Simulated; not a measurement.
SiGe as a hypothetical ordered (001) superlattice on the diamond lattice, five Si layers alternating with five Ge layers (space group I-4m2, No. 119; Pearson symbol tI20), under volume change, DFT-PBE with PAW potentials, shape and atoms relaxed at each volume.

| V (Å³/atom) | E − E(relaxed) (meV/atom) | P (GPa) | gap on the k-mesh (eV) |
|---|---|---|---|
| 20.038 | 49.0 | 8.64 | 0.17 |
| 20.699 | 20.5 | 5.27 | 0.23 |
| 21.359 | 4.8 | 2.41 | 0.29 |
| 22.020 | 0.0 | 0.00 | 0.33 |
| 22.681 | 4.3 | -2.04 | 0.38 |
| 23.341 | (withheld) | (withheld) | (withheld) |
| 24.002 | (withheld) | (withheld) | (withheld) |

Some entries are withheld; supply them.


- 24.002, E − E(relaxed) (meV/atom): 34.9
- 24.002, P (GPa): -5.19
- 24.002, gap on the k-mesh (eV): 0.35
- 23.341, E − E(relaxed) (meV/atom): 16.4
- 23.341, P (GPa): -3.75
- 23.341, gap on the k-mesh (eV): 0.40

What does a third-order Birch–Murnaghan fit give for V₀, B₀ and B′?

V₀ = 22.02 Å³/atom, B₀ = 73.6 GPa, B′ = 4.6.

The start of the workflow was typed in or built on a structure type; neither database checked (COD, Materials Project) lists it. Its standing as an ambient phase is unchecked. The cell was relaxed with PBE under the symmetry of its start; its stability against distortions is not shown here. Spin–orbit coupling is left out wherever it is not named.

Potentials: the later of the program's two PAW sets.
